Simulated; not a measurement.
# Calculated with an electronic-structure code: YbAgSe₂, relaxation

Run with:

```bash
dft run input.yaml --threads 2 --pin off --max-ram 3584MiB --backend cpu --events-out ev --progress --plain --runs-dir out
```

The input file (plane waves):

```yaml
crystal:
  lattice:
    - [0.0, 5.493593, 0.0]
    - [5.493593, 0.0, 0.0]
    - [2.746796, 2.746796, -6.053106]
  atoms:
    - { symbol: Ag, position: [0.02, 0.02, 0.96] }
    - { symbol: Ag, position: [0.77, 0.27, 0.46] }
    - { symbol: Yb, position: [0.52, 0.52, 0.96] }
    - { symbol: Yb, position: [0.27, 0.77, 0.46] }
    - { symbol: Se, position: [0.21, 0.21, 0.58] }
    - { symbol: Se, position: [0.96, 0.46, 0.08] }
    - { symbol: Se, position: [0.75, 0.75, 0.5] }
    - { symbol: Se, position: [0.5, 0.0, 0.0] }
kpoints:
  mp_grid: { grid: [5, 5, 5], shift: [0, 0, 0] }
magnetization:
  spin_polarized: false
scf:
  occupations: { method: fermi_dirac }
  lower_state_search: "off"
hamiltonian:
  pseudopotentials: { kind: paw }
  xc: r2scan
basis:
  ecutwfc: 500
  fft_grid_basis: typed
relax:
  max_steps: 40
  cell: { p_target: 0.0 }
output:
  forces: true
  stress: true
  eigenvalues: true
  bader: true
  populations: true
  elf: true
  write_potential: true
  volumetric_format: npy
  dos:
    e_range: [-12, 8]
    de: 0.05
    projected: { site_lists: { Ag: [Ag], Se: [Se], Yb: [Yb] } }
  write_density: true
checkpoint:
  read: saved_state
```

Origin of the cell: a known structure type with other elements, at an estimated volume, so it need not be a known compound.

The smearing width isn't typed, so it takes its default of 0.1 eV.

The saved state is a converged single point of the same cell.

Steps («new basis» is an SCF on plane waves selected anew at the same cell):

```
step  ΔF (meV/atom)  max force component (eV/Å)  P (GPa)  volume (Å³)  SCF iterations   step was
   1            0.0                       3.317     6.91       182.68              10   accepted
   2         -137.3                       1.340    -0.39       196.54              11   accepted
   3         -195.4                       0.769     0.11       191.23              14   accepted
   4         -192.2                       0.970     1.03       188.03              12   rejected
   5         -216.2                       0.239     0.39       187.92              18   accepted
   6         -221.5                       0.082     0.17       188.00              10   accepted
   7         -222.9                       0.007    -0.01       188.85               9   accepted
   8         -222.9                       0.005     0.05       188.77              10   accepted
   9         -222.9                       0.000     0.00       188.91               9   accepted
  10         -223.0                       0.000     0.01       188.91               9  new basis
```

Step 1, with forces in eV/Å:

```xyz
8
Lattice="0.000 5.494 0.000 5.494 0.000 0.000 2.747 2.747 -6.053" Properties=species:S:1:pos:R:3:forces:R:3 pbc="T T T" step=1
Ag    2.747    2.747   -5.811    0.000    0.000   -2.792
Ag    2.747    5.494   -2.784    0.000    0.000   -2.792
Yb    5.494    5.494   -5.811    0.000    0.000   -0.252
Yb    5.494    2.747   -2.784    0.000    0.000   -0.252
Se    2.747    2.747   -3.511    0.000    0.000    3.317
Se    2.747    5.494   -0.484    0.000    0.000    3.317
Se    5.494    5.494   -3.027    0.000    0.000   -0.273
Se    0.000    2.747    0.000    0.000    0.000   -0.273
```

Step 2, with forces in eV/Å:

```xyz
8
Lattice="0.000 5.648 0.000 5.648 0.000 0.000 2.824 2.824 -6.161" Properties=species:S:1:pos:R:3:forces:R:3 pbc="T T T" step=2
Ag    2.824    2.824   -5.897    0.000    0.000   -0.902
Ag    2.824    5.648   -2.817    0.000    0.000   -0.902
Yb    5.648    5.648   -6.012    0.000    0.000   -0.313
Yb    5.648    2.824   -2.932    0.000    0.000   -0.313
Se    2.824    2.824   -3.376    0.000    0.000    1.340
Se    2.824    5.648   -0.295    0.000    0.000    1.340
Se    5.648    5.648   -3.198    0.000    0.000   -0.126
Se    0.000    2.824   -0.118    0.000    0.000   -0.126
```

Step 3, with forces in eV/Å:

```xyz
8
Lattice="0.000 5.631 0.000 5.631 0.000 0.000 2.816 2.816 -6.030" Properties=species:S:1:pos:R:3:forces:R:3 pbc="T T T" step=3
Ag    2.816    2.816   -5.748    0.000    0.000   -0.486
Ag    2.816    5.631   -2.733    0.000    0.000   -0.486
Yb    5.631    5.631   -6.023    0.000    0.000   -0.357
Yb    5.631    2.816   -3.008    0.000    0.000   -0.357
Se    2.816    2.816   -3.110    0.000    0.000    0.769
Se    2.816    5.631   -0.095    0.000    0.000    0.769
Se    5.631    5.631   -3.209    0.000    0.000    0.075
Se    0.000    2.816   -0.194    0.000    0.000    0.075
```

Step 5, with forces in eV/Å:

```xyz
8
Lattice="0.000 5.641 0.000 5.641 0.000 0.000 2.820 2.820 -5.906" Properties=species:S:1:pos:R:3:forces:R:3 pbc="T T T" step=5
Ag    2.820    2.820   -5.724    0.000    0.000   -0.233
Ag    2.820    5.641   -2.771    0.000    0.000   -0.233
Yb    5.641    5.641   -5.951    0.000    0.000   -0.038
Yb    5.641    2.820   -2.998    0.000    0.000   -0.038
Se    2.820    2.820   -2.954    0.000    0.000    0.239
Se    2.820    5.641   -0.001    0.000    0.000    0.239
Se    5.641    5.641   -3.087    0.000    0.000    0.033
Se    0.000    2.820   -0.135    0.000    0.000    0.033
```

Step 6, with forces in eV/Å:

```xyz
8
Lattice="0.000 5.641 0.000 5.641 0.000 0.000 2.821 2.821 -5.907" Properties=species:S:1:pos:R:3:forces:R:3 pbc="T T T" step=6
Ag    2.821    2.821   -5.824    0.000    0.000   -0.082
Ag    2.821    5.641   -2.870    0.000    0.000   -0.082
Yb    5.641    5.641   -5.933    0.000    0.000    0.015
Yb    5.641    2.821   -2.980    0.000    0.000    0.015
Se    2.821    2.821   -2.915    0.000    0.000    0.063
Se    2.821    5.641    0.038    0.000    0.000    0.063
Se    5.641    5.641   -3.050    0.000    0.000    0.005
Se    0.000    2.821   -0.096    0.000    0.000    0.005
```

Step 10, with forces in eV/Å:

```xyz
8
Lattice="0.000 5.631 0.000 5.631 0.000 0.000 2.815 2.815 -5.958" Properties=species:S:1:pos:R:3:forces:R:3 pbc="T T T" step=10
Ag    2.815    2.815   -5.958    0.000    0.000    0.000
Ag    2.815    5.631   -2.979    0.000    0.000    0.000
Yb    5.631    5.631   -5.959    0.000    0.000    0.000
Yb    5.631    2.815   -2.979    0.000    0.000    0.000
Se    2.815    2.815   -2.895    0.000    0.000    0.000
Se    2.815    5.631    0.085    0.000    0.000    0.000
Se    5.631    5.631   -3.064    0.000    0.000    0.000
Se    0.000    2.815   -0.085    0.000    0.000    0.000
```

| Property | Result |
| --- | --- |
| Free energy lowered by | 223.0 meV/atom |
| Volume change | 3.41 % |
| Final pressure | 0.01 GPa |
| Relaxation steps listed | 10 |
| Gap on the mesh | none (metal) |

Caveats: f shells without a U or exact exchange are poorly placed; no spin polarisation, so a magnetic state may lie lower; no spin-orbit coupling, though heavy elements are present; the relaxation held the start's symmetry, so the end may be a saddle point.

The run took 4.9 min on 2 threads of Intel(R) Xeon(R) 6975P-C (Granite Rapids), on a shared host, peak memory 1.1 GiB, from a saved density.
